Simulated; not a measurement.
## Molecular dynamics of CmCr2Ge2 (ThCr2Si2-type structure)

Method: PBE, scalar-relativistic; collinear spin; PAW, 420 eV, Γ-centred 4×4×4 mesh, 0.05 eV Gaussian smearing; PAW files: the program's generated set soft_2.

The cell came from substitution into a structure type; whether the compound takes it is for experiment to say.

A 1×1×2 supercell of the relaxed crystal (10 atoms) starts from its ideal positions with Maxwell–Boltzmann velocities for 600 K; NVT with a Nosé–Hoover thermostat, time step 3.0 fs.

```yaml
crystal:
  lattice:
    - [-2.0641538097, 2.0641538097, 5.346509885]
    - [2.0641538097, -2.0641538097, 5.346509885]
    - [4.1283076194, 4.1283076194, -10.69301977]
  atoms:
    - { symbol: Cm, position: [0.0, 0.0, 0.0], spin: 7.49 }
    - { symbol: Cr, position: [0.75, 0.25, 0.25], spin: -2.42 }
    - { symbol: Cr, position: [0.25, 0.75, 0.25], spin: -2.42 }
    - { symbol: Ge, position: [0.3772946509, 0.3772946509, 0.0] }
    - { symbol: Ge, position: [0.6227053491, 0.6227053491, 0.0] }
    - { symbol: Cm, position: [0.0, 0.0, 0.5], spin: 7.49 }
    - { symbol: Cr, position: [0.75, 0.25, 0.75], spin: -2.42 }
    - { symbol: Cr, position: [0.25, 0.75, 0.75], spin: -2.42 }
    - { symbol: Ge, position: [0.3772946509, 0.3772946509, 0.5] }
    - { symbol: Ge, position: [0.6227053491, 0.6227053491, 0.5] }
basis:
  ecutwfc: 420
  ecutrho_ratio: 4
kpoints:
  mp_grid: { grid: [4, 4, 4] }
hamiltonian:
  xc: pbe
scf:
  occupations: { method: gaussian, width: 0.05 }
  lower_state_search: "off"
output:
  forces: true
  stress: true
  eigenvalues: true
  populations: true
magnetization:
  spin_polarized: true
md:
  timestep: 3.0
  n_steps: 30
  ensemble: nvt_nose_hoover
  temperature: 600
  initial_velocities: maxwell_boltzmann
  seed: 758131
  masses: [{ species: Cm, mass: 247.0 }]
```

Launched as:
```sh
dft run input.yaml --threads 8 --pin off --max-ram 12288MiB --backend cpu --events-out ev --progress --plain --runs-dir out
```

Problem. How do temperature, potential energy and pressure develop over the first steps?

Solution. Kinetic energy flows into the lattice: the temperature goes from 600 K to 210 K after 90 fs and is still falling, with the potential energy 56 meV/atom over the start. Starting from the bottom of their wells, the modes swing together and trade kinetic for potential energy, and the thermostat adds or takes energy besides: kinetic plus potential energy has changed by 10 meV/atom at the last step. The run is far too short for thermal averages. The temperature counts 3N − 3 degrees of freedom, and the pressure holds the kinetic part.

```csv
t (fs),T (K),E_pot − E_pot(0) (meV/atom),P (GPa),rms shift (Å),drift of the conserved energy (meV/atom)
0.0,600,0.0,0.18,0.000,0.00
3.0,594,0.7,0.21,0.013,0.00
6.0,577,2.7,0.28,0.026,0.01
9.0,550,5.9,0.37,0.038,0.02
12.0,514,10.1,0.47,0.050,0.04
15.0,472,15.0,0.59,0.061,0.06
18.0,427,20.3,0.72,0.072,0.09
21.0,383,25.6,0.84,0.082,0.11
24.0,342,30.4,0.94,0.091,0.13
27.0,308,34.5,1.03,0.099,0.15
30.0,283,37.6,1.10,0.107,0.15
33.0,267,39.5,1.15,0.113,0.15
36.0,261,40.4,1.18,0.119,0.15
39.0,264,40.3,1.18,0.124,0.13
42.0,274,39.3,1.16,0.128,0.11
45.0,289,37.8,1.12,0.132,0.10
48.0,307,36.1,1.07,0.136,0.08
51.0,324,34.5,1.01,0.139,0.06
54.0,339,33.3,0.95,0.143,0.05
57.0,349,32.5,0.89,0.146,0.04
60.0,355,32.5,0.84,0.150,0.04
63.0,354,33.2,0.80,0.154,0.04
66.0,347,34.7,0.77,0.158,0.05
69.0,334,36.8,0.76,0.161,0.06
72.0,317,39.5,0.76,0.165,0.07
75.0,297,42.6,0.78,0.169,0.09
78.0,275,45.8,0.80,0.173,0.10
81.0,253,48.9,0.83,0.177,0.12
84.0,234,51.8,0.85,0.180,0.13
87.0,219,54.2,0.87,0.183,0.14
90.0,210,55.9,0.89,0.186,0.15
```

Positions (Å) and forces (eV/Å) at t = 78.0 fs:

```xyz
10
Lattice="-2.064 2.064 5.347 2.064 -2.064 5.347 4.128 4.128 -10.693" Properties=species:S:1:pos:R:3:forces:R:3 pbc="T T T"
Cm    0.008    0.045    0.002    0.180   -0.695    0.365
Cr    0.007    2.068    2.862   -0.466   -0.132   -0.130
Cr    2.103   -0.021    2.699    0.153   -0.753    0.179
Ge    0.054   -0.114    4.091   -0.373    0.423   -0.441
Ge    0.138   -0.089    6.693   -0.399    0.750   -0.263
Cm    2.014    2.093   -5.572    0.223   -0.232    0.916
Cr    2.187    4.010   -2.659   -0.510    0.316    0.042
Cr    4.065    2.173   -2.493    0.415   -0.873   -0.278
Ge    2.031    2.044   -1.129   -0.127    0.392   -0.235
Ge    1.974    2.052    1.504    0.903    0.804   -0.156
```

It ran for 25 min on 8 threads of Arm Neoverse N1, on a shared host, peak memory 2.3 GiB.

Without a U the 5f levels of Cm lie too near the Fermi level, so their share of the states there, and what hangs on it, is overstated. Spin–orbit coupling, which matters for such heavy elements, is left out. The k-mesh is coarse, so small energy differences aren't converged.
